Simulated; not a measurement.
Input file for the program:

Input:
```yaml
crystal:
  lattice:
    - [3.5850016316, -8.3139482256, 0.0]
    - [3.5850016316, 8.3139482256, 0.0]
    - [0.0, 0.0, 7.4928373662]
  atoms:
    - { symbol: Ba, position: [0.6766264038, 0.3233735962, 0.4390144206] }
    - { symbol: Ba, position: [0.3233735962, 0.6766264038, 0.5609855794] }
    - { symbol: Ba, position: [0.8233735962, 0.1766264038, 0.9390144206] }
    - { symbol: Ba, position: [0.1766264038, 0.8233735962, 0.0609855794] }
    - { symbol: Ba, position: [0.7321072067, 0.7678927933, 0.25] }
    - { symbol: Ba, position: [0.2678927933, 0.2321072067, 0.75] }
    - { symbol: Ba, position: [0.7678927933, 0.7321072067, 0.75] }
    - { symbol: Ba, position: [0.2321072067, 0.2678927933, 0.25] }
    - { symbol: P, position: [0.1350832472, 0.8649167528, 0.4782297546] }
    - { symbol: P, position: [0.8649167528, 0.1350832472, 0.5217702454] }
    - { symbol: P, position: [0.3649167528, 0.6350832472, 0.9782297546] }
    - { symbol: P, position: [0.6350832472, 0.3649167528, 0.0217702454] }
    - { symbol: O, position: [0.5, 0.5, 0.5] }
    - { symbol: O, position: [0.0, 0.0, 0.0] }
kpoints:
  mp_grid: { grid: [4, 4, 4] }
  band_path:
    path:
      - [[0.0, 0.0, 0.0], [-0.5, 0.5, 0.0], [-0.2964840642, 0.7035159358, 0.0]]  # Γ-Y-C_0
      - [[0.2964840642, 0.2964840642, 0.0], [0.0, 0.0, 0.0], [0.0, 0.0, 0.5], [0.2964840642, 0.2964840642, 0.5]]  # Σ_0-Γ-Z-A_0
      - [[-0.2964840642, 0.7035159358, 0.5], [-0.5, 0.5, 0.5], [-0.5, 0.5, 0.0]]  # E_0-T-Y
      - [[0.0, 0.0, 0.0], [0.0, 0.5, 0.0], [0.0, 0.5, 0.5], [0.0, 0.0, 0.5], [-0.5, 0.5, 0.5]]  # Γ-S-R-Z-T
      - [VBM, CBM]
    npoints: 5
hamiltonian:
  xc: r2scan
  pseudopotentials: { kind: paw }
scf:
  n_extra_bands: 28
  convergence: { dr2_threshold: 0.0000000001 }
  occupations: { method: fixed }
checkpoint: { write: static.run }
output:
  forces: true
  stress: true
  eigenvalues: true
  cutoff_correction: 700 eV
  dos:
    e_range: [-15.0, 12.0]
    de: 0.05
    nscf_kmesh: { grid: [7, 7, 6] }
    projected: { site_lists: { cell: [Ba, O, P] } }
```

Output (shortened):

```
Pseudopotential: Ba, paw, valence charge 10
Pseudopotential: P, paw, valence charge 5
Pseudopotential: O, paw, valence charge 6
Functional definition: r2SCAN
Crystal: 14 atoms, lattice volume = 446.656 Å³
Basis set: ecut = 500 eV, 11377 PW (Γ), exchange–correlation on 288×288×240 points (64 copies of the dense FFT grid, shifted against one another)
Bands: 84, of which v1, the nominal top of the filled ones, is band 56 counted from 1 (55 counted from 0)
Symmetry: 8 space group operations
Space group: Cmce (ITA 64), of the structure as read, at distance tolerance 7.6e-5 Å
k-points: 21 of 64
SCF iter   1: F=—  HF=-51907.499540 eV  |F-HF|=—  |Δ(HF+E_count)|=         —  Δρ=5.98e-3  dr2=2.80e-1  dr2_τ=1.42e-1  ethr=1.77e-3  ⟨swp⟩=7.4  Hψ=7309  notcnv=0  defer=533
preconditioner: auto → Resta (q_TF=auto, 2.167 Å⁻¹)
SCF iter   2: F=—  HF=-51907.983874 eV  |F-HF|=—  |Δ(HF+E_count)|=   4.84e-1  Δρ=3.28e-3  dr2=3.38e-2  dr2_τ=7.55e-3  ethr=2.50e-4  ⟨swp⟩=3.0  Hψ=3265  notcnv=0  defer=542
SCF iter   3: F=—  HF=-51907.979863 eV  |F-HF|=—  |Δ(HF+E_count)|=   4.01e-3  Δρ=1.33e-3  dr2=9.99e-3  dr2_τ=9.98e-4  ethr=3.02e-5  ⟨swp⟩=3.0  Hψ=2659  notcnv=0  defer=545
SCF iter   4: F=—  HF=-51907.979037 eV  |F-HF|=—  |Δ(HF+E_count)|=   8.26e-4  Δρ=6.10e-4  dr2=1.18e-3  dr2_τ=1.61e-4  ethr=8.92e-6  ⟨swp⟩=2.6  Hψ=2389  notcnv=0  defer=546
SCF iter   5: F=—  HF=-51907.979072 eV  |F-HF|=—  |Δ(HF+E_count)|=   3.44e-5  Δρ=1.17e-4  dr2=6.94e-5  dr2_τ=3.40e-6  ethr=1.05e-6  ⟨swp⟩=2.6  Hψ=2199  notcnv=0  defer=546
SCF iter   6: F=—  HF=-51907.979097 eV  |F-HF|=—  |Δ(HF+E_count)|=   2.60e-5  Δρ=2.46e-5  dr2=3.16e-6  dr2_τ=2.08e-7  ethr=6.19e-8  ⟨swp⟩=3.0  Hψ=2830  notcnv=0  defer=545
SCF iter   7: F=—  HF=-51907.979019 eV  |F-HF|=—  |Δ(HF+E_count)|=   7.85e-5  Δρ=6.02e-6  dr2=1.28e-7  dr2_τ=2.37e-8  ethr=2.82e-9  ⟨swp⟩=3.0  Hψ=2983  notcnv=0  defer=543
SCF iter   8: F=—  HF=-51907.979019 eV  |F-HF|=—  |Δ(HF+E_count)|=   1.11e-7  Δρ=1.53e-6  dr2=1.74e-8  dr2_τ=9.38e-10  ethr=1.14e-10  ⟨swp⟩=3.1  Hψ=2551  notcnv=0  defer=543
SCF iter  11: F=-51907.979019 eV  HF=-51907.979019 eV  |F-HF|=2.18e-11  |Δ(HF+E_count)|=  1.46e-11  Δρ=1.71e-8  dr2=2.86e-12  dr2_τ=8.71e-14  ethr=1.00e-12  ⟨swp⟩=20.9  Hψ=15202  notcnv=0
SCF 1 converged in 11 iterations: F = -51907.979019 eV  dr2 = 2.86e-12
NSCF: frozen V_eff on 52 k-points
NSCF: frozen V_eff on 52 k-points
NSCF: frozen V_eff on 52 k-points
NSCF: frozen V_eff on 34 k-points
NSCF: frozen V_eff on 6 k-points
NSCF: frozen V_eff on 16 k-points
NSCF: frozen V_eff on 14 k-points
NSCF: frozen V_eff on 25 k-points
NSCF: frozen V_eff on 65 k-points
NSCF: frozen V_eff on 64 k-points
SCF converged after 11 iterations
Free energy (F): -51907.979019 eV
Harris-Foulkes:  -51907.979019 eV  (|F-HF|=2.18e-11)
Internal energy: -51907.979019 eV  (E = F + TS)
E sigma→0 (E₀):  -51907.979019 eV
Estimated correction to a cutoff of 700 eV: -0.011246 eV
Fermi energy:    7.309517 eV
--- Per-component energies (eV) ---
  E_band       = -439.205578
  E_kinetic    = 1982.304119
  E_local      = -4013.194853  (includes V_loc(G=0)·N_el)
  E_nonlocal   = 673.522642
  E_hartree    = 1440.459871
  E_xc         = -1643.033334
  E_vxc        = -1659.074321  (∫ρ·V_xc dr)
  E_paw        = -44635.115633  (= ΣΔE_a)
  E_vpaw       = -386.544095  (= ΣTr[D̂ρ^β])
  E_aug_tail   = 0.002002  (compensation charges beyond the density's cutoff)
  E_vtau       = 82.859191  (kinetic-family band-sum trace: ∫τ·v_τ [+ j·A + Jᵃ·Aᵃ] dr)
  E_ewald      = -5713.059909
  E_core_change = 0.136077  (= ΣΔE_core)
  E_smearing   =  0.000000  (= −TS)
  E_closure    = 0.000000  (closes the sum)
  Σ components = -51907.979019   (vs F -51907.979019, Δ=0.00e0)
  [band-id]    e_kinetic+e_local+e_nonlocal+2·e_hartree+e_vxc+e_vpaw+e_augmentation_tail+e_vtau = -439.205575   (vs E_band -439.205578, Δ=2.91e-6)
--- Forces (eV/Å), atoms counted from 1 ---
  atom   1  Ba     0.00000000     0.00066996    -0.00000860
  atom   2  Ba     0.00000000    -0.00066996     0.00000860
  atom   3  Ba     0.00000000    -0.00066996    -0.00000860
  atom   4  Ba     0.00000000     0.00066996     0.00000860
  atom   5  Ba     0.00000000     0.00014655     0.00000000
  atom   6  Ba     0.00000000    -0.00014655     0.00000000
  atom   7  Ba     0.00000000    -0.00014655     0.00000000
  atom   8  Ba     0.00000000     0.00014655     0.00000000
  atom   9  P      0.00000000    -0.00024774     0.00068644
  atom  10  P      0.00000000     0.00024774    -0.00068644
  atom  11  P      0.00000000     0.00024774     0.00068644
  atom  12  P      0.00000000    -0.00024774    -0.00068644
  atom  13  O      0.00000000     0.00000000     0.00000000
  atom  14  O      0.00000000     0.00000000     0.00000000
  max |Σ_I F_I| component: 6.54e-19 eV/Å
--- Stress (GPa, compression-positive) ---
        0.001249       0.000000       0.000000
        0.000000       0.001392       0.000000
        0.000000       0.000000      -0.002266
  P = ⅓ Tr σ = 0.0001 GPa (0.001 kbar)
--- Band table (eV; the first three rows and the last of 21) ---
  k-point 0: bands = ["-21.0836", "-21.0454", "-21.0432", "-21.0399", "-20.6802", "-20.5594", "-20.4767", "-20.3741", "-11.2023", "-10.5389", "-6.3671", "-6.3231", "-6.2489", "-6.1595", "-6.0977", "-6.0436", "-6.0242", "-5.9967", "-5.9744", "-5.9130", …
  k-point 1: bands = ["-21.0781", "-21.0520", "-21.0423", "-21.0391", "-20.6633", "-20.5779", "-20.4619", "-20.3894", "-11.1148", "-10.6482", "-6.2853", "-6.2851", "-6.2555", "-6.1484", "-6.1414", "-6.0707", "-5.9756", "-5.9355", "-5.9261", "-5.9127", …
  k-point 2: bands = ["-21.0651", "-21.0651", "-21.0403", "-21.0403", "-20.6214", "-20.6214", "-20.4259", "-20.4259", "-10.8920", "-10.8920", "-6.2648", "-6.2648", "-6.1933", "-6.1933", "-6.0701", "-6.0701", "-5.9812", "-5.9812", "-5.8344", "-5.8344", …
  k-point 20: bands = ["-21.0599", "-21.0599", "-21.0455", "-21.0455", "-20.6214", "-20.6214", "-20.4259", "-20.4259", "-10.8914", "-10.8914", "-6.2188", "-6.2188", "-6.0987", "-6.0987", "-6.0626", "-6.0626", "-6.0473", "-6.0473", "-5.9295", "-5.9295", …
```

Cost: very roughly 14 core-minutes on shared cores.

The workflow started from a Materials Project entry (that database holds measured and hypothetical structures alike); the Crystallography Open Database copy checked does not list it. Its standing as an ambient phase is unchecked. The cell was relaxed with r²SCAN under the symmetry of its start; whether a distortion lowers the energy is not shown. Spin–orbit coupling is left out wherever it is not named.

Potentials: the later of the program's two PAW sets.

The program is a plane-wave DFT code.
